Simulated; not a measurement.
## Property card for two-dimensional Nb$_{2}$OTe$_{2}$

Nb$_{2}$OTe$_{2}$:
```
CELL_PARAMETERS angstrom
      4.16574     0.00000     0.00000
      0.00000     4.16574     0.00000
      0.00000     0.00000    34.00000
ATOMIC_POSITIONS crystal
  O  0.00000 0.00000 0.50000
  Nb 0.50000 0.00000 0.50000
  Nb 0.00000 0.50000 0.50000
  Te 0.50000 0.50000 0.56028
  Te 0.50000 0.50000 0.43972
```
Free-standing layer in the xy plane with vacuum along z and no interaction between images.

Method: plane-wave PAW PBE. Lattice and atoms are relaxed at this level; other levels are named.

### Structure

| Quantity | Result |
|---|---|
| In-plane lattice | a = 4.166 Å |
| Distance between the outermost nuclei | 4.10 Å |

### Electronic structure

| Property | Result |
|---|---|
| Electronic character | metallic |
| Work function | 4.41 eV |
| Gap with spin–orbit coupling | none |

### Phonons

| Item | Value |
|---|---|
| Highest zone-centre frequency | 517 cm^-1 |
| Dynamical stability at Γ | unstable, down to 80i cm⁻¹ |

Space group P4/mmm (V2Se2O-type). The layer was typed in or built on a layer type; whether it exists free-standing was not checked. The cell was relaxed with PBE under the symmetry of its start. The workflow began spin-polarised and lost its moments. As this level gives no gap, phonon frequencies hold no LO–TO term and depend on the k-mesh and smearing (Fermi–Dirac, 0.1 eV here). Scalar-relativistic: spin–orbit coupling is off unless named, which matters more the heavier the elements.

Potentials: the later of the program's two PAW sets.
